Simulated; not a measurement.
Here is the system:

BP:
```
CELL_PARAMETERS angstrom
      5.53237     0.00000     0.00000
      0.00000     5.53237     0.00000
      0.00000     0.00000     3.18736
ATOMIC_POSITIONS crystal
  B  0.17841 0.17841 0.00000
  B  0.82159 0.82159 0.00000
  P  0.81929 0.18071 0.00000
  P  0.18071 0.81929 0.00000
  P  0.68071 0.68071 0.50000
  P  0.31929 0.31929 0.50000
  B  0.32159 0.67841 0.50000
  B  0.67841 0.32159 0.50000
```

This is the PBEsol-relaxed structure. Tensor components refer to the Cartesian frame of this cell.

All from the unnamed program at the PBEsol level (PAW), unless another level is named. Estimate the highest zone-centre frequency (without LO–TO term).

860 cm⁻¹.

Next, the bulk modulus (Birch–Murnaghan fit)?

155 GPa.

And the vibrational entropy at 300 K?

10.8 J/(K·mol of atoms).

And the zero-point energy?

98.6 meV/atom.

What about the elastic constants (relaxed ions, GPa)?

C11 = 313, C12 = 86.6, C13 = 47.7, C33 = 414, C44 = 135, C66 = 79.5.

Space group P4_2/mnm. The start of the workflow was typed in or built on a structure type; neither database checked (COD, Materials Project) lists it. It is not the phase usual at ambient conditions (space group No. 216). The cell was relaxed with PBEsol under the symmetry of its start; phonons on a q-mesh show no instability.

Potentials: the earlier of the program's two PAW sets. The files were generated under PBE; for other functionals the program regenerates the frozen cores, and for LDA and PBEsol the local potential too.
